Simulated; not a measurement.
A plane-wave DFT run (scalar-relativistic PAW potentials unless the input names others): input and command.

```yaml
crystal:
  lattice:
    - [2.5060465242, 0.0, 0.0]
    - [-1.2530232621, 2.170299953, 0.0]
    - [0.0, 0.0, 6.2578725501]
  atoms:
    - { symbol: C, position: [0.3333333333, 0.6666666667, 0.0] }
    - { symbol: C, position: [0.6666666667, 0.3333333333, 0.0] }
    - { symbol: Li, position: [0.0, 0.0, 0.5] }
basis:
  ecutwfc: 420
kpoints:
  mp_grid: { grid: [18, 17, 7] }
hamiltonian:
  xc: pbe
  dispersion: d3bj
scf:
  occupations: { method: gaussian, width: 0.1 }
  max_iter: 75
output:
  forces: true
  eigenvalues: true
  stress: true
```

```bash
dft run input.yaml --threads 2 --pin off --max-ram 5120MiB --backend cpu --events-out ev --progress --plain --runs-dir out
```

Abridged log:
```
Basis set: ecut = 420 eV, 687 PW (Γ), exchange–correlation on 36×36×90 points (8 copies of the dense FFT grid, shifted against one another)
Bands: 10, of which v1, the nominal top of the filled ones, is band 6 counted from 1 (5 counted from 0)
Symmetry: 4 space group operations
k-points: 616 of 2142
SCF iter   1: F=—  HF=-706.184047 eV  |F-HF|=—  |Δ(HF+E_count)|=         —  Δρ=3.50e-3  dr2=8.15e-3  ethr=1.77e-3  ⟨swp⟩=4.5  Hψ=34715  notcnv=0
SCF iter   2: F=—  HF=-706.184274 eV  |F-HF|=—  |Δ(HF+E_count)|=   2.27e-4  Δρ=2.46e-3  dr2=5.25e-3  ethr=7.41e-5  ⟨swp⟩=1.0  Hψ=11088  notcnv=0
SCF iter   3: F=—  HF=-706.183619 eV  |F-HF|=—  |Δ(HF+E_count)|=   6.55e-4  Δρ=8.23e-4  dr2=2.83e-4  ethr=4.77e-5  ⟨swp⟩=1.2  Hψ=6607  notcnv=0
SCF iter   4: F=—  HF=-706.183544 eV  |F-HF|=—  |Δ(HF+E_count)|=   7.51e-5  Δρ=2.33e-4  dr2=3.95e-5  ethr=2.57e-6  ⟨swp⟩=2.4  Hψ=8699  notcnv=0
SCF iter   5: F=—  HF=-706.183553 eV  |F-HF|=—  |Δ(HF+E_count)|=   9.37e-6  Δρ=4.10e-5  dr2=1.12e-6  ethr=3.59e-7  ⟨swp⟩=1.4  Hψ=6520  notcnv=0
SCF iter   6: F=-706.183553 eV  HF=-706.183553 eV  |F-HF|=5.34e-9  |Δ(HF+E_count)|=   1.25e-7  Δρ=7.30e-6  dr2=1.30e-8  ethr=9.09e-10  ⟨swp⟩=4.0  Hψ=24920  notcnv=0
SCF 1 converged in 6 iterations: F = -706.183553 eV  dr2 = 1.30e-8
SCF converged after 6 iterations
Free energy (F): -706.183553 eV
Harris-Foulkes:  -706.183553 eV  (|F-HF|=5.34e-9)
Internal energy: -706.179746 eV  (E = F + TS)
E sigma→0 (E₀):  -706.181649 eV
Entropy (-TS):   -0.003807 eV (-1.269 meV/atom)
Fermi energy:    5.337773 eV
  E_disp       = -0.496766  (pairwise vdW)
--- Forces (eV/Å), atoms counted from 1 ---
  atom   1  C      0.02765013    -0.05378111     0.00000000
  atom   2  C     -0.02765013     0.05378111     0.00000000
  atom   3  Li     0.00000000     0.00000000     0.00000000
--- Stress (GPa, compression-positive) ---
       -0.309879       0.115895       0.000000
        0.115895       0.029376       0.000000
        0.000000       0.000000       0.341383
  P = ⅓ Tr σ = 0.0203 GPa (0.203 kbar)
```

What should be changed?

The fault is a mesh that breaks the symmetry (kpoints.mp_grid.grid: [18, 18, 6] → [18, 17, 7], the first being the value of the sound run). Setting it back cures it. The log, from which this was withheld above, says: «Warning: crystal.symmetry: narrowed to the stabiliser of the k-point mesh — unitary ops 24 → 4; excluded 20 operations that carry a point of the 18×17×7 mesh (shift [0, 0, 0]) off the mesh (the run samples exactly the mesh kpoints.mp_grid names, as under crystal.symmetry.detect: false, and its converged state has the mesh's symmetry, not the crystal's; ε∞ …» The run converged all the same, with an energy at zero smearing 1.30 meV/atom above the reference's, pressure 0.02 GPa, largest force 0.060 eV/Å, no gap on the mesh, so convergence alone doesn't show that an input is right. A reference run on usual settings, whose relaxation ended at this geometry, converged, and the end of its own relaxation has pressure 0.01 GPa, largest force 0.000 eV/Å, no gap on the mesh.

It took 2.7 s on 2 threads of Intel(R) Xeon(R) 6975P-C (Granite Rapids), on a shared host, peak memory 0.52 GiB.